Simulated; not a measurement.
Relaxed-ion elastic tensor of Pt₃W (Cu3Au type, Pm-3m) in GPa (Voigt order), PBEsol (plane waves, PAW); density 21.16 g/cm³, 15.09 Å³ per atom.

```tsv
	1	2	3	4	5	6
1	404	258	258	0.0	0.0	0.0
2	258	404	258	0.0	0.0	0.0
3	258	258	404	0.0	0.0	0.0
4	0.0	0.0	0.0	112	0.0	0.0
5	0.0	0.0	0.0	0.0	112	0.0
6	0.0	0.0	0.0	0.0	0.0	112
```

### Question
Is the crystal mechanically stable?

### Answer
Yes: the smallest eigenvalue of C is 112 GPa.

### Question
Work out the Voigt, Reuss and Hill averages.

### Answer
K_V = 307, K_R = 307, K_H = 307; G_V = 96.4, G_R = 92.3, G_H = 94.3 GPa.

### Question
Give Young's modulus, Poisson's ratio, Pugh's ratio and the universal anisotropy index.

### Answer
E = 9KG/(3K + G) = 257 GPa; ν = 0.36; K/G = 3.26 (ductile by the Pugh limit of 1.75); A_U = 5G_V/G_R + K_V/K_R − 6 = 0.22.

### Question
Estimate the sound speeds and the Debye temperature.

### Answer
v_l = √((K + 4G/3)/ρ) = 4520 m/s, v_t = √(G/ρ) = 2110 m/s, mean 2380 m/s; Θ = (h/k)(3n/4πV)^(1/3) v_m = 286 K.

### Question
Give the Zener ratio and Young's modulus along [100], [110] and [111].

### Answer
A = 2C44/(C11 − C12) = 1.54; 1/E = S11 − 2(S11 − S12 − S44/2)Γ with Γ = 0, 1/4, 1/3 gives 203, 268, 300 GPa.

### Question
Solve the Christoffel equation for the three sound speeds along [100], [110], [111].

### Answer
Eigenvalues of C_ijkl n_j n_l equal ρv². In km/s, slowest first: [100] 2.30, 2.30, 4.37; [110] 1.86, 2.30, 4.58; [111] 2.02, 2.02, 4.65.

The cell is a constructed one: a structure type filled with these elements; neither database checked (COD, Materials Project) lists it. Its standing as an ambient phase is unchecked. Symmetry was held in the PBEsol relaxation; its stability against distortions is not shown here. No spin polarisation was allowed. As this level gives no gap, shear constants depend on the k-mesh and smearing (Fermi–Dirac, 0.1 eV here). Scalar-relativistic: spin–orbit coupling is off unless named, which matters more the heavier the elements.

Potentials: the earlier of the program's two PAW sets. The files were generated under PBE; for other functionals the program regenerates the frozen cores, and for LDA and PBEsol the local potential too.
